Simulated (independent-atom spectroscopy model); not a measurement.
X-ray reflectivity of Fe / GaAs

Model calculation of the specular X-ray reflectivity by Parratt recursion with Névot-Croce roughness and Henke factors; no beam divergence or background; θ is the grazing angle of incidence, not 2θ. Photon energy 6930.3 eV; layers from the top.

```
layer  density (g/cm³)  thickness (nm)  roughness of its top (nm)
   Fe             6.97            7.25                       0.85
 GaAs             5.32       substrate                       0.45
```

```tsv
θ (°)	log₁₀ R
0.1	-0.01
0.15	-0.01
0.2	-0.01
0.25	-0.02
0.3	-0.03
0.35	-0.07
0.4	-0.48
0.45	-0.79
0.5	-1.08
0.55	-1.36
0.6	-1.65
0.65	-1.96
0.7	-2.27
0.75	-2.57
0.8	-2.81
0.85	-2.93
0.9	-2.98
0.95	-3.01
1	-3.04
1.05	-3.11
1.1	-3.20
1.15	-3.33
1.2	-3.49
1.25	-3.69
1.3	-3.93
1.35	-4.22
1.4	-4.54
1.45	-4.83
1.5	-4.94
1.55	-4.86
1.6	-4.77
1.65	-4.72
1.7	-4.71
1.75	-4.76
1.8	-4.84
1.85	-4.97
1.9	-5.14
1.95	-5.37
2	-5.67
2.05	-6.09
2.1	-6.77
2.15	-8.06
2.2	-6.94
2.25	-6.49
2.3	-6.29
2.35	-6.20
2.4	-6.18
2.45	-6.22
2.5	-6.29
2.55	-6.41
```

The reflectivity stays below one half from 0.4° on. Away from its ends the grid shows 2 minima deeper than 0.02 in log₁₀ R, and log₁₀ R is -6.4 at 2.55°.
